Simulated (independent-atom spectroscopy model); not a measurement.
# X-ray reflectivity of CdTe / Si

Model calculation of the specular X-ray reflectivity by Parratt recursion with Névot-Croce roughness and Henke factors; no beam divergence or background; θ is the grazing angle of incidence, not 2θ. Photon energy 8047.8 eV; layers from the top.

| layer | density (g/cm³) | thickness (nm) | roughness of its top (nm) |
| --- | --- | --- | --- |
| CdTe | 5.35 | 2.81 | 0.33 |
| Si | 2.33 | substrate | 0.77 |

(θ (°), log₁₀ R): (0.100, -0.03), (0.150, -0.06), (0.200, -0.10), (0.250, -0.71), (0.300, -1.08), (0.350, -1.32), (0.400, -1.51), (0.450, -1.67), (0.500, -1.82), (0.550, -1.96), (0.600, -2.09), (0.650, -2.22), (0.700, -2.34), (0.750, -2.47), (0.800, -2.59), (0.850, -2.71), (0.900, -2.84), (0.950, -2.97), (1.000, -3.10), (1.050, -3.22), (1.100, -3.35), (1.150, -3.49), (1.200, -3.62), (1.250, -3.74), (1.300, -3.87), (1.350, -3.98), (1.400, -4.09), (1.450, -4.19), (1.500, -4.28), (1.550, -4.36), (1.600, -4.42), (1.650, -4.48), (1.700, -4.54), (1.750, -4.59), (1.800, -4.63), (1.850, -4.68), (1.900, -4.73), (1.950, -4.78), (2.000, -4.83), (2.050, -4.88), (2.100, -4.93), (2.150, -4.99), (2.200, -5.05), (2.250, -5.10), (2.300, -5.16), (2.350, -5.23), (2.400, -5.29), (2.450, -5.35), (2.500, -5.41), (2.550, -5.48)

The reflectivity stays below one half from 0.25° on. Away from its ends the grid shows no minima deeper than 0.02 in log₁₀ R, and log₁₀ R is -5.5 at 2.55°.
